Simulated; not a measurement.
ScOF in space group P4/nmm (No. 129; Sc on 2c, O on 2b, F on 2a) at seven volumes, LDA (plane waves, PAW), shape and atoms relaxed at each. One row is withheld.

```csv
V (Å³/atom),P (GPa),gap on the k-mesh (eV)
9.536,20.22,4.54
9.850,12.36,4.50
10.164,5.67,4.46
10.479,-0.02,4.41
10.793,-4.87,4.37
11.107,?,?
11.422,-12.53,4.28
```

Fit the shown pressures and predict the withheld one.

Third-order Birch–Murnaghan: P = (3/2)B₀(x^(7/2) − x^(5/2))[1 + (3/4)(B′ − 4)(x − 1)] with x = (V₀/V)^(2/3). Least squares on the six rows gives V₀ = 10.477 Å³/atom, B₀ = 175.0 GPa, B′ = 4.34. At V = 11.107, x = 0.9618 and P = -9.00 GPa. The run itself gave -9.01 GPa.

Do the same for the gap.

A parabola in y = ln(V/V₀) gives E_g = 4.41 + (-1.5)y + (-1)y² eV; at y = 0.0584 that is 4.32 eV. The run gave 4.33 eV.

The first step of the workflow began from a Materials Project structure, measured or hypothetical; the Crystallography Open Database copy checked does not list it. Whether it is the stable phase at ambient conditions was not checked. The cell was relaxed with LDA under the symmetry of its start. At this level the phase is dynamically unstable (imaginary phonons). The run is not spin-polarised.

Potentials: the later of the program's two PAW sets.
